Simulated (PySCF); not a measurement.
A molecule has these computed properties:

- orbital gap (M06-2X/def2-TZVP, PySCF; gas phase, geometry B3LYP-D3(BJ)/def2-SVP) = 8.17 eV
- dipole moment (PBE/def2-TZVP, PySCF; gas phase, geometry B3LYP-D3(BJ)/def2-SVP) = 0.11 D
- orbital gap (PBE/def2-TZVP, PySCF; gas phase, geometry B3LYP-D3(BJ)/def2-SVP) = 4.13 eV
- dipole moment (M06-2X/def2-TZVP, PySCF; gas phase, geometry B3LYP-D3(BJ)/def2-SVP) = 0.16 D
- highest occupied level (PBE/def2-TZVP, PySCF; gas phase, geometry B3LYP-D3(BJ)/def2-SVP) = -6.15 eV
- highest occupied level (M06-2X/def2-TZVP, PySCF; gas phase, geometry B3LYP-D3(BJ)/def2-SVP) = -8.47 eV
- mean static polarisability (M06-2X/def2-TZVP, PySCF; gas phase, geometry B3LYP-D3(BJ)/def2-SVP) = 80.4 bohr³
- mean static polarisability (PBE/def2-TZVP, PySCF; gas phase, geometry B3LYP-D3(BJ)/def2-SVP) = 83.4 bohr³

Task: Which substance is it?
A. ClI3Sn (SMILES [Cl][Sn]([I])([I])[I])
B. H2ClMoNS2 (SMILES [NH]=[Mo](=[S])([SH])[Cl])
C. C2H6BrNZn (SMILES C[N](C)[Zn][Br])
D. C2BrCl3 (SMILES ClC(Cl)=C(Cl)Br)

Result: D, C2BrCl3 (SMILES ClC(Cl)=C(Cl)Br). The others differ: H2ClMoNS2 (SMILES [NH]=[Mo](=[S])([SH])[Cl]) has orbital gap 2.77 eV (PBE/def2-TZVP, PySCF; gas phase, geometry PBE-D3(BJ)/def2-SVP) and orbital gap 6.36 eV (M06-2X/def2-TZVP, PySCF; gas phase, geometry PBE-D3(BJ)/def2-SVP); ClI3Sn (SMILES [Cl][Sn]([I])([I])[I]) has dipole moment 1.17 D (PBE/def2-TZVP, PySCF) and mean static polarisability 163 bohr³ (PBE/def2-TZVP, PySCF); C2H6BrNZn (SMILES C[N](C)[Zn][Br]) has orbital gap 2.96 eV (PBE/def2-TZVP, PySCF) and highest occupied level -4.87 eV (PBE/def2-TZVP, PySCF).
